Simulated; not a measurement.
## What DFT gives for ThBr₄

```
Th Br
1.0
    -4.47593    4.47593    3.96804
     4.47593   -4.47593    3.96804
     4.47593    4.47593   -3.96804
Th Br
2 8
Direct
  0.00000 0.00000 0.00000
  0.75000 0.25000 0.50000
  0.19500 0.91700 0.27800
  0.66700 0.88900 0.22200
  0.63900 0.91700 0.72200
  0.66700 0.44500 0.77800
  0.55500 0.33300 0.22200
  0.08300 0.80500 0.72200
  0.11100 0.33300 0.77800
  0.08300 0.36100 0.27800
```

Method: r2SCAN, no spin polarisation; PAW, plane waves to 500 eV, 5×5×5 Γ-centred mesh, methfessel-paxton occupations (width 0.0701 eV), atoms fixed.

Question: Describe some of the short contacts.

Answer: Th–Br at 2.57 Å: least valence density 0.62 e/Å³ and ELF 0.40 there. These are pseudo-fields; inside the PAW spheres they differ from the all-electron ones.

Question: Which orbitals make up the band edges?

Answer: Within 0.7 eV of the edges, the states project mainly on Br p (92 %) below the gap and on Th f (75 %) and Th d (16 %) above it.

Question: Is it stable against the elements?

Answer: -1.64 eV an atom against the elements' usual phases (free molecules for gases, crystals otherwise, with no correction for O₂ or N₂), so it is bound against them; other compounds may still compete. Relaxing would lower it.

Question: What is the band gap?

Answer: The gap is 4.09 eV, indirect (the least direct gap found is 4.12 eV).

Origin: a database entry at a rescaled volume. Caveats: no spin-orbit coupling, which can shift this gap by tenths of an eV; forces this large suggest misplaced atoms in the database entry; atoms or cell far from equilibrium.

Run time: the run behind this (10 atoms in its input) needed 2.7 min on one thread (processor not recorded). The program was a development build.
